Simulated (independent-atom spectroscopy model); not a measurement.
Line intensities are computed for a thin foil, without absorption or detector efficiency. Only a fixed set of main lines is modelled (Kα, Kβ; from Sc Lℓ, Lη, Lα, Lβ1-4,6,15, Lγ1-3; from Gd Mα and Mβ, which are rough), and Siegbahn partners within 80 eV are merged at their weighted mean. Lines under 0.5 % are left out. Conditions: 120 keV beam, spectrum up to 20 keV.

Question: Which composition gives this spectrum?

```tsv
energy (keV)	relative intensity
0.678	8.0
0.693	2.1
0.776	90.7
0.791	25.9
0.866	5.0
1.348	59.1
1.388	20.9
1.740	92.4
1.836	2.6
5.943	2.0
6.716	47.8
6.790	0.55
6.925	100.0
7.471	4.0
7.526	21.0
7.649	13.5
7.653	5.5
7.910	8.1
8.757	3.7
9.072	2.3
```

In this model the signal per atom, relative to the largest, is 0.846 for the peak at 6.925, 1.00 for the peak at 1.348, 0.782 for the peak at 1.740.

A. Ho₂Co₃Si₅
B. HoCoSi₂
C. HoCo₂Si₂
D. HoCoSi

Answer: C. Assignments: 0.678 Co Lℓ, 0.693 Co Lη, 0.776 Co Lα1,2, 0.791 Co Lβ1, 0.866 Co Lβ3,4, 1.348 Ho Mα1,2, 1.388 Ho Mβ, 1.740 Si Kα1,2, 1.836 Si Kβ1,3, 5.943 Ho Lℓ, 6.716 Ho Lα1,2, 6.790 Ho Lη, 6.925 Co Kα1,2, 7.471 Ho Lβ4, 7.526 Ho Lβ1, 7.649 Co Kβ1,3, 7.653 Ho Lβ3, 7.910 Ho Lβ2,15, 8.757 Ho Lγ1, 9.072 Ho Lγ2,3. Intensity over signal per atom gives Co 100.0/0.846 ≈ 120, Ho 59.1/1.00 ≈ 59, Si 92.4/0.782 ≈ 120, in the ratio 2 : 1 : 2.
